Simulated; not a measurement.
AlN: Si on the Al sites

The calculation used DFT PBE, scalar-relativistic, plane waves, PAW. Run with 420 eV cutoff, 8×6×6 k-mesh, Gaussian smearing of 0.10 eV, no spin polarisation.

Starting point, cell and atoms relaxed:

```
CELL_PARAMETERS angstrom
0.00000 0.00000 -5.01804
-6.26042 0.00000 0.00000
3.13021 5.42168 0.00000
ATOMIC_POSITIONS crystal
Al 0.50077 0.33333 0.16667
Al 0.50077 0.83333 0.16667
Al 0.50077 0.33333 0.66667
Al 0.50077 0.83333 0.66667
Al 0.00077 0.66667 0.33333
Al 0.00077 0.16667 0.33333
Al 0.00077 0.66667 0.83333
Al 0.00077 0.16667 0.83333
N 0.11923 0.33333 0.16667
N 0.11923 0.83333 0.16667
N 0.11923 0.33333 0.66667
N 0.11923 0.83333 0.66667
N 0.61923 0.66667 0.33333
N 0.61923 0.16667 0.33333
N 0.61923 0.66667 0.83333
N 0.61923 0.16667 0.83333
```

Si takes some of the 8 Al sites (atoms counted from 1 in the order above); cell and atoms are relaxed within the symmetry of each ordered start. The mixing energy is per mixed site over the two end members in this structure and cell, which needn't be the stable phases, so a gain doesn't show that the mixture is stable. These are small ordered cells, not random alloys. Gaps are Kohn–Sham gaps, read on the k-mesh where the zone wasn't searched.

A cell with an odd number of electrons and no spin polarisation is a metal by construction and may be lower with spin.

(1) Give the relaxed cell with Si on sites 1 3 4.

Results:

(1)
```
CELL_PARAMETERS angstrom
0.00000 0.00000 -5.23120
-6.08016 0.00000 0.00000
3.04008 5.26557 0.00000
ATOMIC_POSITIONS crystal
Si 0.50594 0.33397 0.16795
Al 0.43813 0.83333 0.16667
Si 0.50594 0.33397 0.66603
Si 0.50594 0.83205 0.66603
Al 0.98650 0.65127 0.34873
Al 0.98650 0.19746 0.34873
Al 0.98650 0.65127 0.80254
Al 0.03500 0.16667 0.83333
N 0.17101 0.32906 0.15812
N 0.07410 0.83333 0.16667
N 0.17101 0.32906 0.67094
N 0.17101 0.84188 0.67094
N 0.59119 0.66659 0.33341
N 0.59119 0.16682 0.33341
N 0.59119 0.66659 0.83318
N 0.64884 0.16667 0.83333
```
Mixing energy 143.5 meV/site, space group P3m1 (156).

Cost: 5 runs of about 76 core-minutes in all, on Intel Xeon Processor @ 2.50GHz (Skylake/Cascade Lake) (shared hosts).